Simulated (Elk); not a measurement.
An Elk run on DyEr with settings drawn from a wide range, so not all are converged; totals and levels move with the basis, and no second program has checked them. Computed with DFT, LDA (Perdew-Wang), all-electron APW+lo, Dirac cores, scalar-relativistic bands in Elk 11.2.3 with local patches. Elk's input is in atomic units.

Command: `OMP_NUM_THREADS=1 elk` The run took 9 min on 1 thread of Arm Neoverse V1, with other jobs on the host, peak memory 0.13 GiB.

```
tasks
  0
  110
  115
  15
  10
  21

xctype
  3

rgkmax
  6.5

gmaxvr
  12

lmaxapw
  12

lmaxo
  7

lmaxi
  2

nrmtscf
  2.5

nempty
  6

epspot
  1e-05

epsengy
  1e-05

maxscl
  100

swidth
  0.008

stype
  0

lradstp
  4

mixtype
  3

hmaxvr
  4

reducebf
  0.5

spinpol
  .true.

tforce
  .true.

spincore
  .true.

sppath
  './'

avec
  6.78494385853 0.00000000000 0.00000000000
  -3.39247192927 5.87593374474 0.00000000000
  0.00000000000 0.00000000000 10.39737325277

atoms
  2
  'Dy.in'
  1
  0.666666666667 0.333333333333 0.500000000000   0.000 0.000 -2.000
  'Er.in'
  1
  0.333333333333 0.666666666667 0.000000000000   0.000 0.000 -2.000

ngridk
  7 7 4

wplot
  120 100 1
  -0.55 0.3

plot1d
  9 30
  0.0000000000 0.0000000000 0.0000000000
  0.5000000000 -0.0000000000 0.0000000000
  0.3333333333 0.3333333333 0.0000000000
  0.0000000000 0.0000000000 0.0000000000
  0.0000000000 0.0000000000 0.5000000000
  0.5000000000 -0.0000000000 0.5000000000
  0.3333333333 0.3333333333 0.5000000000
  0.0000000000 0.0000000000 0.5000000000
  0.5000000000 -0.0000000000 0.5000000000
```

Muffin-tin radii in the species files: Dy 2.80, Er 2.80 bohr.

Structure from Materials Project entry mp-1225278 (possibly hypothetical), not relaxed further. The listed cell was then made from it by scaling, straining or moving an atom.

Problem. What does the run give?

Solution. It did not converge (100 SCF iterations).
```
Warning(gndstate): failed to reach self-consistency after 100 loops
```
